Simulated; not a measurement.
TiPbO3 (tetragonal-perovskite type, space group P4mm)

```xyz
5
Lattice="3.8589 0.0000 0.0000 0.0000 3.8589 0.0000 0.0000 0.0000 4.2691" Properties=species:S:1:pos:R:3 pbc="T T T"
Ti     1.9294     1.9294     1.9907
Pb     0.0000     0.0000     0.0284
O      1.9294     1.9294     3.7517
O      1.9294     0.0000     1.6100
O      0.0000     1.9294     1.6100
```

This relaxed cell (volume V₀) is scaled evenly in all directions, its shape held. The atoms relax within the cell's symmetry.

These are PBEsol (plane waves to 420 eV, PAW, scalar-relativistic) values and carry that method's errors. k mesh 9×9×8 (Γ-centred), Fermi-Dirac smearing 0.05 eV. Energies are smeared free energies. With the shape held, the modulus is that of even scaling; a crystal free to change shape is softer. Spin-orbit coupling is left out, though Pb is heavy. The PAW data are the program's earlier set. TiPbO3 is run without spin polarisation. TiPbO3 was relaxed with its symmetry unable to fall. The zero of ΔE is the relaxed starting cell.

```
V (Å³/atom)  ΔE (meV/atom)
-----------  -------------
11.952                18.7
12.104                11.6
12.257                 6.3
12.409                 2.7
12.562                 0.7
12.714                 0.0
12.867                 0.6
13.020                 2.4
13.172                 5.3
13.325                 9.2
13.477                14.0
```

Question: What bulk modulus at fixed cell shape B₀ follows from a third-order Birch-Murnaghan fit?

Answer: 113 GPa.

Question: What is the fitted pressure derivative B₀′?

Answer: 6.2.

(Under strain, the slope of the energy per volume gives the stress and its curvature an elastic modulus.)
